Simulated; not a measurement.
The relaxed structure here is a generated cell of SiC: the first start was made by placing the elements on the sites of a structure type, and the end was not matched to a known phase here, so it may be hypothetical. Known forms of SiC include space group No. 186, 216.

A relaxed structure of SiC. All values below come from PBE (plane waves to 420 eV, PAW, scalar-relativistic).

```cif
data_C4Si4
_chemical_formula_sum 'Si4 C4'
_space_group_name_H-M_alt 'P 1'
_space_group_IT_number 1
_cell_length_a 3.04936
_cell_length_b 4.78458
_cell_length_c 6.11249
_cell_angle_alpha 90.000
_cell_angle_beta 90.000
_cell_angle_gamma 90.000
loop_
_space_group_symop_operation_xyz
  'x, y, z'
loop_
_atom_site_label
_atom_site_type_symbol
_atom_site_fract_x
_atom_site_fract_y
_atom_site_fract_z
_atom_site_occupancy
Si1 Si 0.50000 0.00000 0.69518 1
Si2 Si 0.50000 0.00000 0.30482 1
Si3 Si 0.00000 0.50000 0.00000 1
Si4 Si 0.00000 0.50000 0.50000 1
C1 C 0.00000 0.24958 0.75378 1
C2 C 0.00000 0.24958 0.24622 1
C3 C 0.00000 0.75042 0.75378 1
C4 C 0.00000 0.75042 0.24622 1
```

**Question.** Find the space group and the Wyckoff positions (tolerance 0.01 Å).

**Answer.** Space group Pmmm (No. 47); a = 3.0494 Å, b = 4.7846 Å, c = 6.1125 Å, α = 90.00°, β = 90.00°, γ = 90.00°

| atom | site | symmetry | x | y | z |
|---|---|---|---|---|---|
| Si | 2s | mm2 | 0.5000 | 0.0000 | 0.3048 |
| Si | 1e | mmm | 0.0000 | 0.5000 | 0.0000 |
| Si | 1g | mmm | 0.0000 | 0.5000 | 0.5000 |
| C | 4u | m.. | 0.0000 | 0.2496 | 0.2462 |

**Question.** Give the shortest distances between elements (the closest pairs, up to four, under 3.6 Å).

**Answer.** C–Si 1.92 Å; Si–Si 2.39 Å; C–C 2.39 Å.

```yaml
volume_per_atom: 11.15 Å³
band_gap: no gap (metallic)
Density of states at the Fermi level: about 0.31 states/eV/atom (0.05 eV Fermi–Dirac broadening, 15×10×8 k-mesh)
```

No spin polarisation in the result.

The run could not lose the symmetry of its start: the end is stationary, and may be a saddle point rather than a minimum.

It was reached from a disturbed copy of a P4₂/mmc (No. 131) cell, against which it lies -0.05 eV/atom.
